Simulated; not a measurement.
**³⁵Cl NMR of the central transition in AlH6ClO4**

Cell: a computed structure from the Materials Project (it need not be an observed phase), atoms as given.

```cif
data_AlH6ClO4
_symmetry_space_group_name_H-M 'C2/c'
_symmetry_Int_Tables_number 15
_cell_length_a 8.7733
_cell_length_b 13.5063
_cell_length_c 5.2239
_cell_angle_alpha 90.000
_cell_angle_beta 124.138
_cell_angle_gamma 90.000
loop_
_atom_site_label
_atom_site_type_symbol
_atom_site_symmetry_multiplicity
_atom_site_Wyckoff_symbol
_atom_site_fract_x
_atom_site_fract_y
_atom_site_fract_z
Al Al 4 e 0.5000 0.5500 0.7500
H3 H 8 f 0.2498 0.9262 0.8336
H7 H 8 f 0.7358 0.1479 0.7287
H11 H 8 f 0.4051 0.7196 0.8712
Cl Cl 4 e 0.5000 0.8376 0.2500
O17 O 8 f 0.1397 0.9623 0.6788
O21 O 8 f 0.3470 0.6628 0.7294
```

One atom of each set is listed; the run and its k-mesh use a cell of 24 atoms with edges of 8.05, 8.05, 5.22 Å.

Level of theory: DFT, r2SCAN, plane waves and PAW, scalar-relativistic, 500 eV cutoff, Γ-centred 3×3×5 k-points, Fermi–Dirac smearing 0.02 eV.

³⁵Cl has I = 3/2 and Q = -81.12 mb (Pyykkö 2018); at 7.05 T its Larmor frequency is ν₀ = 29.4 MHz. Only the quadrupole interaction is simulated: positions count from each site's isotropic chemical shift, and shift anisotropy, dipolar and J coupling are left out.

Q: What does the ³⁵Cl spectrum (static powder) show for each site?

A: 

```json
{"site": "Cl", "first shell": "6 H at 2.14–2.37 Å; also 6 O at 3.11–3.34 Å", "C_Q (MHz)": "4.35", "η": "0.77", "P_Q (MHz)": "4.76", "δ_QIS (ppm)": "-654", "breadth (kHz)": "143"}
```

δ_QIS = −(ν_Q²/30ν₀²)[I(I+1) − 3/4](1 + η²/3) × 10⁶ ppm with ν_Q = 3|C_Q|/[2I(2I−1)]; it falls as 1/B₀² in ppm, and the breadth as 1/B₀ in kHz.

The largest force is 0.6 eV/Å, so the atoms aren't at the calculated equilibrium and relaxing them would move these values.

Cost: the run behind this (24 atoms in its input) took 56 s (wall time) on one thread of Arm Neoverse V1. The command was `dft run input.yaml --threads 1 --pin off --max-ram 2560MiB --backend cpu --events-out ev --progress --plain --runs-dir out`. The host was shared, and the program was a development build.
